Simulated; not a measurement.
Input file for the program:

Input:
```yaml
crystal:
  lattice:
    - [-2.3518325635, 2.3518325635, 9.3192517688]
    - [2.3518325635, -2.3518325635, 9.3192517688]
    - [2.3518325635, 2.3518325635, -9.3192517688]
  atoms:
    - { symbol: La, position: [0.0, 0.5, 0.5] }
    - { symbol: La, position: [0.5, 0.0, 0.5] }
    - { symbol: La, position: [0.6789784683, 0.6789784683, 0.0] }
    - { symbol: La, position: [0.3210215317, 0.3210215317, 0.0] }
    - { symbol: Bi, position: [0.8613291074, 0.8613291074, 0.0] }
    - { symbol: Bi, position: [0.1386708926, 0.1386708926, 0.0] }
kpoints:
  mp_grid: { grid: [12, 12, 12] }
hamiltonian:
  xc: r2scan
  pseudopotentials: { kind: paw }
scf:
  occupations: { method: gaussian, width: 0.1 }
relax:
  f_tol: 0.01
  max_steps: 60
  cell: { stress_tol: 0.008 }
output: { eigenvalues: true }
```

Output (shortened):

```
basis.fft_grid_basis auto: the FFT boxes are laid along the combinations [[1, 0, 1], [0, 1, 1], [0, 0, 1]] of the cell's own vectors, 4.704, 4.704 and 9.895 Å …
Pseudopotential: La, paw, valence charge 11
Pseudopotential: Bi, paw, valence charge 15
Functional definition: r2SCAN
Crystal: 6 atoms, lattice volume = 206.183 Å³
Basis set: ecut = 500 eV, 5225 PW (Γ), FFT grids on a1+a3, a2+a3, a3, exchange–correlation on 144×144×300 points (64 copies of the dense FFT grid, shifted against one another)
Bands: 45, of which v1, the nominal top of the filled ones, is band 37 counted from 1 (36 counted from 0)
Symmetry: 16 space group operations
Space group: I4/mmm (ITA 139), of the structure as read, at distance tolerance 5.9e-5 Å
k-points: 163 of 1728
SCF iter   1: F=—  HF=-49886.028533 eV  |F-HF|=—  |Δ(HF+E_count)|=         —  Δρ=7.71e-3  dr2=2.09e-1  dr2_τ=1.70e-2  ethr=1.77e-3  ⟨swp⟩=8.0  Hψ=37190  notcnv=0
preconditioner: auto → Kerker (q_TF=auto, 2.300 Å⁻¹)
SCF iter   2: F=—  HF=-49886.299928 eV  |F-HF|=—  |Δ(HF+E_count)|=   2.71e-1  Δρ=4.76e-3  dr2=9.96e-2  dr2_τ=1.43e-3  ethr=2.82e-4  ⟨swp⟩=4.3  Hψ=16812  notcnv=0  defer=334
SCF iter   3: F=—  HF=-49886.290408 eV  |F-HF|=—  |Δ(HF+E_count)|=   9.52e-3  Δρ=1.42e-3  dr2=1.25e-2  dr2_τ=5.05e-4  ethr=1.35e-4  ⟨swp⟩=5.0  Hψ=15041  notcnv=0  defer=334
SCF iter   4: F=—  HF=-49886.292141 eV  |F-HF|=—  |Δ(HF+E_count)|=   1.73e-3  Δρ=5.95e-4  dr2=2.78e-3  dr2_τ=6.16e-5  ethr=1.69e-5  ⟨swp⟩=3.4  Hψ=9980  notcnv=0  defer=335
SCF iter   5: F=—  HF=-49886.292376 eV  |F-HF|=—  |Δ(HF+E_count)|=   2.35e-4  Δρ=2.17e-4  dr2=2.36e-4  dr2_τ=1.85e-6  ethr=3.76e-6  ⟨swp⟩=2.4  Hψ=10256  notcnv=0  defer=332
SCF iter   6: F=—  HF=-49886.292437 eV  |F-HF|=—  |Δ(HF+E_count)|=   6.09e-5  Δρ=6.08e-5  dr2=3.86e-5  dr2_τ=2.21e-7  ethr=3.19e-7  ⟨swp⟩=2.3  Hψ=12853  notcnv=0  defer=332
SCF iter   7: F=—  HF=-49886.292420 eV  |F-HF|=—  |Δ(HF+E_count)|=   1.75e-5  Δρ=2.23e-5  dr2=7.12e-6  dr2_τ=3.07e-8  ethr=5.21e-8  ⟨swp⟩=2.0  Hψ=8649  notcnv=0  defer=332
SCF iter   8: F=—  HF=-49886.292420 eV  |F-HF|=—  |Δ(HF+E_count)|=   5.81e-7  Δρ=5.97e-6  dr2=5.51e-7  dr2_τ=2.20e-9  ethr=9.62e-9  ⟨swp⟩=2.0  Hψ=11400  notcnv=0  defer=332
SCF iter   9: F=-49886.292420 eV  HF=-49886.292420 eV  |F-HF|=4.77e-8  |Δ(HF+E_count)|=   1.52e-8  Δρ=2.32e-6  dr2=6.81e-8  dr2_τ=2.99e-10  ethr=1.35e-10  ⟨swp⟩=20.2  Hψ=45840  notcnv=0
SCF 1 converged in 9 iterations: F = -49886.292420 eV  dr2 = 6.81e-8
relax step   1: F+E_penalty+E_count = -49886.29242040 eV  Δ(F+E_penalty+E_count) = +0.000e0 eV  max|allowed force component| = 1.768e-3 eV/Å  Δτ_max = 0.0000 Å  P = +0.001 GPa  Ω = 206.183 Å³  (9 SCF iters, dr2 threshold 1.00e-7 eV, accepted)
Crystal: 6 atoms, lattice volume = 206.204 Å³
Basis set: ecut = 500 eV, 5241 PW (Γ), FFT grids on a1+a3, a2+a3, a3, exchange–correlation on 144×144×300 points (64 copies of the dense FFT grid, shifted against one another)
iter 1 solved again at ethr=1.75e-7 eV; its pass at ethr=3.10e-3 eV (dr2=1.29e-4 eV) is discarded
SCF iter   1: F=—  HF=-49886.292420 eV  |F-HF|=—  |Δ(HF+E_count)|=         —  Δρ=7.95e-5  dr2=1.31e-4  dr2_τ=3.72e-5  ethr=1.75e-7  ⟨swp⟩=2.1  Hψ=41599  notcnv=0
preconditioner: auto → Kerker (q_TF=auto, 2.300 Å⁻¹)
SCF iter   2: F=—  HF=-49886.292470 eV  |F-HF|=—  |Δ(HF+E_count)|=   5.06e-5  Δρ=4.05e-5  dr2=2.13e-5  dr2_τ=1.80e-7  ethr=1.75e-7  ⟨swp⟩=2.3  Hψ=10044  notcnv=0
SCF iter   3: F=—  HF=-49886.292461 eV  |F-HF|=—  |Δ(HF+E_count)|=   8.90e-6  Δρ=1.71e-5  dr2=3.55e-6  dr2_τ=2.91e-8  ethr=2.88e-8  ⟨swp⟩=1.8  Hψ=10951  notcnv=0
SCF iter   4: F=—  HF=-49886.292436 eV  |F-HF|=—  |Δ(HF+E_count)|=   2.55e-5  Δρ=6.92e-6  dr2=2.46e-7  dr2_τ=1.77e-9  ethr=4.80e-9  ⟨swp⟩=2.0  Hψ=9846  notcnv=0
SCF iter   5: F=—  HF=-49886.292436 eV  |F-HF|=—  |Δ(HF+E_count)|=   2.72e-8  Δρ=2.62e-6  dr2=9.53e-8  dr2_τ=1.17e-9  ethr=3.32e-10  ⟨swp⟩=2.2  Hψ=12941  notcnv=0
SCF iter   6: F=—  HF=-49886.292436 eV  |F-HF|=—  |Δ(HF+E_count)|=  2.76e-10  Δρ=8.01e-7  dr2=5.10e-9  dr2_τ=2.99e-11  ethr=1.29e-10  ⟨swp⟩=2.0  Hψ=8126  notcnv=0
SCF iter   7: F=-49886.292436 eV  HF=-49886.292436 eV  |F-HF|=6.91e-10  |Δ(HF+E_count)|=  9.75e-10  Δρ=2.69e-7  dr2=9.65e-10  dr2_τ=4.65e-12  ethr=3.54e-12  ⟨swp⟩=8.8  Hψ=36580  notcnv=0
SCF 2 converged in 7 iterations: F = -49886.292436 eV  dr2 = 9.65e-10
relax step   2: F+E_penalty+E_count = -49886.29243584 eV  Δ(F+E_penalty+E_count) = -1.544e-5 eV  max|allowed force component| = 1.222e-3 eV/Å  Δτ_max = 0.0008 Å  P = +0.000 GPa  Ω = 206.204 Å³  energy of the carried Pulay correction = -5.011e-6 eV  (7 SCF …
Crystal: 6 atoms, lattice volume = 206.204 Å³
iter 1 solved again at ethr=6.34e-7 eV; its pass at ethr=3.10e-3 eV (dr2=4.69e-4 eV) is discarded
SCF iter   1: F=—  HF=-49886.292444 eV  |F-HF|=—  |Δ(HF+E_count)|=         —  Δρ=2.79e-5  dr2=3.70e-8  dr2_τ=5.86e-10  ethr=6.34e-7  ⟨swp⟩=4.5  Hψ=59945  notcnv=0
preconditioner: auto → Kerker (q_TF=auto, 2.300 Å⁻¹)
SCF iter   2: F=—  HF=-49886.292434 eV  |F-HF|=—  |Δ(HF+E_count)|=   9.44e-6  Δρ=1.41e-5  dr2=7.83e-9  dr2_τ=8.93e-8  ethr=4.99e-11  ⟨swp⟩=4.0  Hψ=25108  notcnv=0
SCF iter   3: F=—  HF=-49886.292440 eV  |F-HF|=—  |Δ(HF+E_count)|=   5.85e-6  Δρ=2.84e-6  dr2=9.18e-10  dr2_τ=3.66e-9  ethr=1.06e-11  ⟨swp⟩=2.0  Hψ=13505  notcnv=0
SCF iter   4: F=—  HF=-49886.292440 eV  |F-HF|=—  |Δ(HF+E_count)|=   2.50e-7  Δρ=1.87e-7  dr2=5.55e-11  dr2_τ=4.51e-12  ethr=1.24e-12  ⟨swp⟩=2.0  Hψ=13502  notcnv=0
SCF iter   5: F=—  HF=-49886.292440 eV  |F-HF|=—  |Δ(HF+E_count)|=  1.96e-10  Δρ=9.42e-8  dr2=1.85e-11  dr2_τ=7.34e-13  ethr=1.00e-12  ⟨swp⟩=1.0  Hψ=7335  notcnv=0
SCF iter   6: F=—  HF=-49886.292440 eV  |F-HF|=—  |Δ(HF+E_count)|=  7.28e-11  Δρ=2.66e-8  dr2=4.35e-12  dr2_τ=5.30e-14  ethr=1.00e-12  ⟨swp⟩=1.0  Hψ=7335  notcnv=0
SCF iter   7: F=-49886.292440 eV  HF=-49886.292440 eV  |F-HF|=3.64e-11  |Δ(HF+E_count)|=  2.18e-11  Δρ=1.17e-8  dr2=3.28e-13  dr2_τ=1.31e-14  ethr=1.00e-12  ⟨swp⟩=13.0  Hψ=39389  notcnv=0
SCF 3 converged in 7 iterations: F = -49886.292440 eV  dr2 = 3.28e-13
relax step   3: F+E_penalty+E_count = -49886.29244035 eV  Δ(F+E_penalty+E_count) = -4.508e-6 eV  max|allowed force component| = 1.210e-3 eV/Å  Δτ_max = 0.0000 Å  P = +0.000 GPa  Ω = 206.204 Å³  stress off target by 5.89e-4 GPa  SCF on the basis re-selected at …
basis re-selected at this cell: Δ(F+E_penalty+E_count) = -4.508e-6 eV, ΔP = +0.000 GPa vs the last step
the relaxation is at rest under the 16 symmetry operations that the run kept from its start: a minimum is not shown …
SCF converged after 7 iterations
Stability not checked: this state was not tested for a lower state beside it, because too few of the mixer's solves of this state at the end of the SCF gave a …
Free energy (F): -49886.292440 eV
Harris-Foulkes:  -49886.292440 eV  (|F-HF|=3.64e-11)
Internal energy: -49886.253354 eV  (E = F + TS)
E sigma→0 (E₀):  -49886.272897 eV
Entropy (-TS):   -0.039086 eV (-6.514 meV/atom)
Fermi energy:    11.587510 eV
--- Per-component energies (eV) ---
  E_band       = -370.090189
  E_kinetic    = 1376.960696
  E_local      = -4473.299802  (includes V_loc(G=0)·N_el)
  E_nonlocal   = 1491.728363
  E_hartree    = 1488.997391
  E_xc         = -809.281540
  E_vxc        = -952.819505  (∫ρ·V_xc dr)
  E_paw        = -43129.556941  (= ΣΔE_a)
  E_vpaw       = -844.640173  (= ΣTr[D̂ρ^β])
  E_aug_tail   = -0.000590  (compensation charges beyond the density's cutoff)
  E_vtau       = 53.986013  (kinetic-family band-sum trace: ∫τ·v_τ [+ j·A + Jᵃ·Aᵃ] dr)
  E_ewald      = -5833.826074
  E_core_change = 2.025144  (= ΣΔE_core)
  E_smearing   = -0.039086  (= −TS)
  E_closure    =  0.000000  (closes the sum)
  Σ components = -49886.292440   (vs F -49886.292440, Δ=0.00e0)
  [band-id]    e_kinetic+e_local+e_nonlocal+2·e_hartree+e_vxc+e_vpaw+e_augmentation_tail+e_vtau = -370.090218   (vs E_band -370.090189, Δ=-2.85e-5)
--- Forces (eV/Å), atoms counted from 1 ---
  atom   1  La     0.00000000     0.00000000     0.00000000
  atom   2  La     0.00000000     0.00000000     0.00000000
  atom   3  La     0.00000000     0.00000000    -0.00121044
  atom   4  La     0.00000000     0.00000000     0.00121044
  atom   5  Bi     0.00000000     0.00000000     0.00059817
  atom   6  Bi     0.00000000     0.00000000    -0.00059817
  max |Σ_I F_I| component: 3.04e-18 eV/Å
--- Stress (GPa, compression-positive) ---
        0.000589       0.000000       0.000000
        0.000000       0.000589       0.000000
        0.000000       0.000000      -0.000424
  P = ⅓ Tr σ = 0.0003 GPa (0.003 kbar)
--- Band table (eV; the first three rows and the last of 163) ---
  k-point 0: bands = ["-22.7863", "-22.7539", "-22.5049", "-22.0103", "-11.4001", "-11.3954", "-11.3950", "-11.3891", "-11.3830", "-11.3830", "-11.3817", "-11.3817", "-11.3740", "-11.3706", "-6.4628", "-6.4628", "-6.2183", "-6.0808", "-6.0673", "-6.0673", …
  k-point 1: bands = ["-22.7844", "-22.7542", "-22.4888", "-22.0273", "-11.4003", "-11.3968", "-11.3967", "-11.3894", "-11.3828", "-11.3825", "-11.3821", "-11.3815", "-11.3731", "-11.3698", "-6.4903", "-6.3581", "-6.2290", "-6.0851", "-6.0769", "-6.0356", …
  k-point 2: bands = ["-22.7793", "-22.7553", "-22.4444", "-22.0731", "-11.4011", "-11.4003", "-11.3989", "-11.3895", "-11.3834", "-11.3820", "-11.3815", "-11.3815", "-11.3704", "-11.3678", "-6.5623", "-6.2370", "-6.1035", "-6.1028", "-6.0833", "-5.9731", …
  k-point 162: bands = ["-22.7839", "-22.7565", "-22.5047", "-22.0103", "-11.3990", "-11.3953", "-11.3950", "-11.3899", "-11.3854", "-11.3854", "-11.3793", "-11.3793", "-11.3737", "-11.3709", "-6.4666", "-6.4666", "-6.2469", "-6.0526", "-6.0526", "-5.9754", …
--- Relaxed structure (2 steps of the walk, 2 accepted, 1 SCFs on fresh bases) ---
  F+E_penalty+E_count = -49886.29244035 eV   max|allowed force component| = 1.210e-3 eV/Å   (the final SCF, on the basis selected at the relaxed cell)
  cell:  # Å, volume = 206.2039 Å³
    - [-2.352524673232903, 2.352524673232903, 9.314690050192565]
    - [2.352524673232903, -2.352524673232903, 9.314690050192565]
    - [2.352524673232903, 2.352524673232903, -9.314690050192565]
  atoms:
    - { symbol: La, position: [0.0, 0.5, 0.5] }
    - { symbol: La, position: [0.5, 0.0, 0.5] }
    - { symbol: La, position: [0.6789328699399488, 0.6789328699399488, 0.0] }
    - { symbol: La, position: [0.3210671300600511, 0.3210671300600511, 0.0] }
    - { symbol: Bi, position: [0.8612945425342811, 0.8612945425342811, 0.0] }
    - { symbol: Bi, position: [0.13870545746571894, 0.13870545746571894, 0.0] }
```

Cost: about 11 core-minutes (a rough figure) on shared cores.

The first step of the workflow began from a Materials Project structure, measured or hypothetical; the Crystallography Open Database copy checked does not list it. Its standing as an ambient phase is unchecked. The cell was relaxed with r²SCAN under the symmetry of its start; its stability against distortions is not shown here. Scalar-relativistic: spin–orbit coupling is off unless named, which matters more the heavier the elements.

Potentials: the later of the program's two PAW sets.

The program is a plane-wave DFT code.
